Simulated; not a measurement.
hypothetical WSe₂ (fluorite type, space group Fm-3m)

```xyz
3
Lattice="0.0000 3.1329 3.1329 3.1329 0.0000 3.1329 3.1329 3.1329 0.0000" Properties=species:S:1:pos:R:3 pbc="T T T"
W      0.0000     0.0000     0.0000
Se     1.5665     1.5665     1.5665
Se     4.6994     4.6994     4.6994
```

Two coordinates are scanned: the volume, and the ratio of the stretch along z (the conventional c axis) to the stretch across it. Atoms keep their fractional coordinates.

These are PBE (plane waves to 420 eV, PAW, scalar-relativistic) values and carry that method's errors. k mesh 13×13×13 (Γ-centred), Fermi-Dirac smearing 0.05 eV. Stress and pressure are positive under compression. With partly filled bands, the response to shear is sensitive to the k mesh, so small differences along c/a are uncertain. Relaxed WSe2 ends ferromagnetic. Spin-orbit coupling is left out, though W is heavy. WSe2 was placed on the fluorite prototype; in this space group it isn't among the measured cells at hand, so it is a hypothetical phase, unless it forms under other conditions; the measured ambient cells at hand have space group No. 194. WSe2 was relaxed with its symmetry unable to fall. The magnetic order is the one the run started from; other orders were not tried.

At one point of the scan the stress tensor (GPa) is:

```
   -6.0      0.0      0.0
    0.0     -6.0      0.0
    0.0      0.0     -9.8
```

Task: Which point is it?
A) V/V₀ = 1.027, (c/a)/(c/a)₀ = 1.027
B) V/V₀ = 1.080, (c/a)/(c/a)₀ = 1.000
C) V/V₀ = 1.080, (c/a)/(c/a)₀ = 1.027
D) V/V₀ = 1.080, (c/a)/(c/a)₀ = 0.920

Result: C, V/V₀ = 1.080, (c/a)/(c/a)₀ = 1.027

(A scan under strain: stresses follow from slopes of the energy per volume, elastic moduli from its curvatures.)
